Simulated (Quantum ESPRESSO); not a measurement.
```xyz
6
Lattice="-2.5390 2.5390 3.7641 2.5390 -2.5390 3.7641 2.5390 2.5390 -3.7641" Properties=species:S:1:pos:R:3 pbc="T T T"
Al     0.0000     0.0000     0.0000
As     0.0000     2.5390     1.8820
O      0.6643     3.7667     0.9440
O      1.2277     1.8747     2.8200
O      1.8747    -1.2277     4.7081
O      1.3114     0.6643    -0.9440
```
The cell comes from the Materials Project (a computed structure). It is AlAsO4 in I-4; whether this form has been observed was not checked. Stability against distortions was not tested. Forces on the atoms reach 0.25 eV/Å at this level.

A lattice sum over point charges, one formal value an element (Al +3, As +5, O -2), with no Sternheimer factor, costs far less than a self-consistent run. Taken along the main axis of each site's self-consistent tensor, it gives:

```json
[
 {"site": "Al (atom 1)", "V along that axis, point charges (a.u.)": "0.026"},
 {"site": "As (atom 2)", "V along that axis, point charges (a.u.)": "0.014"},
 {"site": "O (atoms 3, 4, 5, 6)", "V along that axis, point charges (a.u.)": "0.327"}
]
```

**Question.** How do the values of the PAW reconstruction of the field gradient on a scalar-relativistic PBE ground state (a modified build of Quantum ESPRESSO, JTH datasets) compare?

**Answer.** 
```tsv
site	Vzz, PAW (a.u.)	PAW over point charges
Al	0.043	1.6
As	-0.023	-1.6
O	1.368	4.2
```
Along that axis the sign differs on As.  Cores are frozen. Against all-electron runs on small test molecules, this scheme's |Vzz| missed by −7 % on Al, −8 % on As, −2 to +6 % on O.
